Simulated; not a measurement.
Data:

NbRu (rock salt, Fm-3m), a = 5.1345 Å, b = 5.1345 Å, c = 5.1345 Å, α = 90.00°, β = 90.00°, γ = 90.00°; the cell used has 2 atoms.

This is the PBEsol-relaxed structure.

Question: All from the unnamed program at the PBEsol level (PAW), unless another level is named. Estimate the bulk modulus (Birch–Murnaghan fit).

Answer: 206 GPa.

Question: Give the elastic constants (relaxed ions, GPa).

Answer: C11 = 351, C12 = 134, C44 = -22.8.

Question: Next, the highest zone-centre frequency?

Answer: 189 cm⁻¹.

The start of the workflow was typed in or built on a structure type; neither database checked (COD, Materials Project) lists it. COD files the formula under space group No. 123, 221, so this cell is another polymorph or a model. Whether it is the stable phase at ambient conditions was not checked. The cell was relaxed with PBEsol under the symmetry of its start. At this level the phase is mechanically unstable. The run is not spin-polarised. Its formation energy is positive at this level, so the cell may be metastable or incomplete. As this level gives no gap, shear constants depend on the k-mesh and smearing (Fermi–Dirac, 0.1 eV here). As this level gives no gap, phonon frequencies hold no LO–TO term and depend on the k-mesh and smearing (Fermi–Dirac, 0.1 eV here).

Potentials: the earlier of the program's two PAW sets. The files were generated under PBE; for other functionals the program regenerates the frozen cores, and for LDA and PBEsol the local potential too.
